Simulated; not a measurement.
## CuN, a known structure type with other elements, at an estimated volume

```
Cu N
1.0
     4.18154    2.09077    2.09077
     2.09077    4.18154    2.09077
     2.09077    2.09077    4.18154
Cu N
2 2
Cartesian
  0.0000 0.0000 0.0000
  4.1815 4.1815 4.1815
  2.0908 2.0908 2.0908
  6.2723 6.2723 6.2723
```

The numbers come from plane-wave PAW DFT: PBE, with U_eff = 2.63 eV on Cu d (all-electron-ortho-atomic projectors), collinear spin, 420 eV, 7×7×7 (shifted by 0.5, 0.5, 0.5 steps) k points, fermi-dirac occupations (width 0.1 eV). Nothing was relaxed.

The state carries no moments; the state need not be the lowest.

Is there a gap?

It is a metal, with about 2.2 states/eV a cell as the mean within 0.25 eV of the Fermi level, mostly N p (67 %) and Cu d (27 %).

Give the Bader charges.

Bader charges in e: Cu +0.96, N -0.96. In the mean Cu gives up most and N takes most.

Describe some of the short contacts.

Cu–N at 2.09 Å: least valence density 0.52 e/Å³ and ELF 0.25 there. Both are smooth PAW fields, read partly inside the augmentation spheres.

Is the cell too large or too small?

The pressure is 1.5 GPa (compression positive), so with the atoms held at these fractions the cell would first expand.

Origin: a known structure type with other elements, at an estimated volume, so it need not be a known compound. Caveats: the k mesh is coarse if the cell is a metal.

Timing: the run behind this (4 atoms in its input) took 35 s of wall time on one thread (processor not recorded). The program was a development build.
